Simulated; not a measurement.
# Calculated with an electronic-structure code: KMoAs2F6, settings compared

Input:

```yaml
crystal:
  lattice:
    - [0.0, 4.34316969, 4.34316969]
    - [4.34316969, 0.0, 4.34316969]
    - [4.34316969, 4.34316969, 0.0]
  atoms:
    - { symbol: F, position: [0.773, 0.227, 0.227] }
    - { symbol: F, position: [0.227, 0.773, 0.227] }
    - { symbol: F, position: [0.227, 0.773, 0.773] }
    - { symbol: F, position: [0.773, 0.227, 0.773] }
    - { symbol: F, position: [0.227, 0.227, 0.773] }
    - { symbol: F, position: [0.773, 0.773, 0.227] }
    - { symbol: K, position: [0.5, 0.5, 0.5] }
    - { symbol: As, position: [0.25, 0.25, 0.25] }
    - { symbol: As, position: [0.75, 0.75, 0.75] }
    - { symbol: Mo, position: [0.0, 0.0, 0.0] }
  symmetry: { tolerance: 0.0003 }
kpoints:
  mp_grid: { grid: [4, 4, 4], shift: [0, 0, 0] }
magnetization:
  spin_polarized: false
scf:
  occupations: { method: fermi_dirac }
hamiltonian:
  pseudopotentials: { kind: paw }
  xc: r2scan
basis:
  ecutwfc: 500
output:
  forces: true
  stress: true
  eigenvalues: true
  write_density: true
  write_potential: true
  elf: true
  volumetric_format: npy
```

The command:

```bash
dft run input.yaml --threads 1 --pin off --max-ram 2560MiB --backend cpu --events-out ev --progress --plain --runs-dir out
```

Origin of the cell: a known structure type with other elements, at an estimated volume, so it need not be a known compound.

The smearing width isn't typed, so it takes its default of 0.1 eV.

Output of this run (shortened):

```
Pseudopotentials: kind: paw
Pseudopotential: F, paw, valence charge 7, recommended cutoff 500 eV (meta_gga), F.paw
Pseudopotential: K, paw, valence charge 9, recommended cutoff 500 eV (meta_gga), K.paw
Pseudopotential: As, paw, valence charge 15, recommended cutoff 500 eV (meta_gga), As.paw
Pseudopotential: Mo, paw, valence charge 14, recommended cutoff 500 eV (meta_gga), Mo.paw
Functional definition: r2SCAN
  exchange = r2scan_x(k0 = k0, k1 = k1, a1 = a1)
  correlation = r2scan_c
Crystal: 10 atoms, lattice volume = 163.851 Å³
Basis set: ecut = 500 eV, 4111 PW (Γ), exchange–correlation on 180×180×180 points (64 copies of the dense FFT grid, shifted against one another)
Bands: 58, of which v1, the nominal top of the filled ones, is band 48 counted from 1 (47 counted from 0)
[… 15 lines left out …]
Initial density: superposition of atomic densities (neutral atoms: chi_scale 0, normalization atom), corrected by the library's trained network
Functional: x = r2scan, c = r2scan; τ floored in thin density (d = 2e-4 eV/Å³)
SCF iter   1: F=—  HF=-21094.459492 eV  Δρ=4.42e-2  dr2=8.68e0  dr2_τ=6.12e-1  defer=1
SCF iter   2: F=—  HF=-21096.585992 eV  Δρ=1.26e-1  dr2=6.87e1  dr2_τ=4.91e0  defer=8  recentre
SCF iter   3: F=—  HF=-21094.168233 eV  Δρ=1.48e-2  dr2=1.03e0  dr2_τ=1.56e-2  defer=8
SCF iter   4: F=—  HF=-21094.147081 eV  Δρ=6.78e-3  dr2=1.34e-1  dr2_τ=7.61e-3  defer=7
SCF iter   5: F=—  HF=-21094.151799 eV  Δρ=7.94e-3  dr2=2.93e-1  dr2_τ=1.36e-2  defer=7
SCF iter   6: F=—  HF=-21094.144932 eV  Δρ=3.88e-3  dr2=6.98e-2  dr2_τ=5.16e-4  defer=7
SCF iter   7: F=—  HF=-21094.143221 eV  Δρ=8.13e-4  dr2=3.07e-3  dr2_τ=1.92e-5  defer=7
SCF iter   8: F=—  HF=-21094.143159 eV  Δρ=1.79e-4  dr2=1.38e-4  dr2_τ=9.20e-6  defer=7
SCF iter   9: F=—  HF=-21094.143146 eV  Δρ=8.88e-5  dr2=3.33e-5  dr2_τ=7.28e-7  defer=7
SCF iter  10: F=—  HF=-21094.143004 eV  Δρ=6.13e-6  dr2=1.09e-7  dr2_τ=5.27e-9  defer=7
SCF iter  11: F=-21094.143004 eV  HF=-21094.143004 eV  Δρ=5.81e-6  dr2=9.77e-8  dr2_τ=4.32e-9
SCF 1 converged in 11 iterations: F = -21094.143004 eV  dr2 = 9.77e-8
SCF converged after 11 iterations
Free energy (F): -21094.143004 eV
Harris-Foulkes:  -21094.143004 eV  (|F-HF|=8.47e-8)
Internal energy: -21093.714754 eV  (E = F + TS)
E sigma→0 (E₀):  -21093.928879 eV
Entropy (-TS):   -0.428250 eV (-42.825 meV/atom)
Fermi energy:    6.170421 eV
--- Per-component energies (eV) ---
  E_band       = -1217.116273
  E_kinetic    = 2134.625024
  E_local      = -9142.426612  (includes V_loc(G=0)·N_el)
  E_nonlocal   = -753.301693
  E_hartree    = 3942.806569
  E_xc         = -926.845378
  E_vxc        = -1293.928348  (∫ρ·V_xc dr)
  E_paw        = -8911.288787  (= ΣΔE_a)
  E_vpaw       = -134.537187  (= ΣTr[D̂ρ^β])
  E_aug_tail   = 0.006363  (compensation charges beyond the density's cutoff)
  E_vtau       = 86.851940  (kinetic-family band-sum trace: ∫τ·v_τ [+ j·A + Jᵃ·Aᵃ] dr)
  E_ewald      = -7433.769686
  E_core_change = -3.520553  (= ΣΔE_core)
  E_smearing   = -0.428250  (= −TS)
  Σ components = -21094.143004   (vs F -21094.143004, Δ=0.00e0)
--- Forces (eV/Å), atoms counted from 1 ---
  atom   1  F     -1.945662     0.000000    -0.000000
[… 4 lines left out …]
  atom   6  F     -0.000000     0.000000     1.945662
  atom   7  K      0.000000    -0.000000    -0.000000
  atom   8  As    -0.000000     0.000000     0.000000
  atom   9  As    -0.000000     0.000000     0.000000
  atom  10  Mo     0.000000    -0.000000     0.000000
  max |Σ_I F_I| component: 1.11e-15 eV/Å
--- Stress (GPa, compression-positive) ---
        0.294245      -0.000000      -0.000000
       -0.000000       0.294245       0.000000
        0.000000      -0.000000       0.294245
  P = ⅓ Tr σ = 0.2942 GPa (2.942 kbar)
```

The same input was run again with these changes:

1. `kpoints.mp_grid.shift` [0, 0, 0] → [0.5, 0.5, 0.5]; `crystal.symmetry` { tolerance: 0.0003 } → { detect: false }
2. `scf.algorithm` default → direct_min; `crystal.symmetry` { tolerance: 0.0003 } → { detect: false }; `total_charge` default → 1

```
 run          end  SCF iterations  P (GPa)  max force component (eV/Å)  gap on mesh (eV)  moment (μB)  ΔE(σ→0) (meV/atom)
base    converged              11     0.29                       1.946                 –            –                   0
   1    converged              13     0.28                       1.943                 –            –               -0.20
   2  cut by time               7        –                           –                 –            –                   –
```

Energies are compared only where functional, datasets, charge and starting cell are the same.

Caveats of the base run: no moments, though an odd count or open d shells may carry them; the k mesh is coarse if the cell is a metal.

The base run ran for 30 s on 1 thread of Intel(R) Xeon(R) Platinum 8259CL CPU @ 2.50GHz (Skylake/Cascade Lake), on a shared host, peak memory 0.94 GiB, from the program's own first density.
